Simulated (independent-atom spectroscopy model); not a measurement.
Model calculation of the angle-resolved photoelectron peak ratio of a uniform film on a substrate, with effective attenuation lengths from TPP-2M inelastic mean free paths (nominal band gaps) corrected for elastic scattering by the single-scattering albedo, Dirac-Hartree-Slater cross sections, magic-angle geometry in the dipole approximation. Angles are from the surface normal. Film WS₂ (7.34 g/cm³) on SrTiO₃ (5.12 g/cm³), photon energy 5414.7 eV, peaks W 3d5/2 (film) and Ti 1s (substrate).

Attenuation lengths: 4.48 nm for the film peak in the film, 0.836 nm for the substrate peak in the film and 0.856 nm in the substrate.

Question: The model is R = R∞·[1 − exp(−d/(L_f cos θ))]/exp(−d/(L_s cos θ)), with L_f and L_s the lengths of the film and substrate peaks in the film, and R∞ = 4.368 the ratio of the two bulk signals. How thick is the film?

| emission angle (°) | film/substrate ratio |
| --- | --- |
| 0 | 1.25 |
| 10 | 1.28 |
| 20 | 1.39 |
| 30 | 1.61 |
| 40 | 2.02 |
| 45 | 2.36 |
| 50 | 2.86 |
| 55 | 3.66 |

Answer: d = 0.64 nm. At normal emission 1 − exp(−d/L_f) = 0.133 and exp(−d/L_s) = 0.465, which gives R ≈ 1.25.
